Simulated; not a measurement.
Relaxed-ion elastic tensor of AlNi3 (Cu3Au type, space group No. 221) in GPa (Voigt order), the unnamed program at the PBEsol level (PAW); density 7.74 g/cm³, 10.90 Å³ per atom.

```
265  172  172  0.0  0.0  0.0
172  265  172  0.0  0.0  0.0
172  172  265  0.0  0.0  0.0
0.0  0.0  0.0  143  0.0  0.0
0.0  0.0  0.0  0.0  143  0.0
0.0  0.0  0.0  0.0  0.0  143
```

Q: Is the crystal mechanically stable?

A: Yes: the smallest eigenvalue of C is 93.4 GPa.

Q: Work out the Voigt, Reuss and Hill averages.

A: K_V = 203, K_R = 203, K_H = 203; G_V = 105, G_R = 78.4, G_H = 91.5 GPa.

Q: Give Young's modulus, Poisson's ratio, Pugh's ratio and the universal anisotropy index.

A: E = 9KG/(3K + G) = 239 GPa; ν = 0.30; K/G = 2.22 (ductile by the Pugh limit of 1.75); A_U = 5G_V/G_R + K_V/K_R − 6 = 1.67.

Q: Estimate the sound speeds and the Debye temperature.

A: v_l = √((K + 4G/3)/ρ) = 6480 m/s, v_t = √(G/ρ) = 3440 m/s, mean 3840 m/s; Θ = (h/k)(3n/4πV)^(1/3) v_m = 516 K.

Q: Give the Zener ratio and Young's modulus along [100], [110] and [111].

A: A = 2C44/(C11 − C12) = 3.07; 1/E = S11 − 2(S11 − S12 − S44/2)Γ with Γ = 0, 1/4, 1/3 gives 130, 245, 348 GPa.

Space group Pm-3m (Cu3Au type). Symmetry was held in the PBEsol relaxation. Spin order of the final state: ferromagnetic, the only order run, not a proven ground state. As this level gives no gap, shear constants depend on the k-mesh and smearing (Fermi–Dirac, 0.1 eV here).

Potentials: the earlier of the program's two PAW sets. The files were generated under PBE; for other functionals the program regenerates the frozen cores, and for LDA and PBEsol the local potential too.
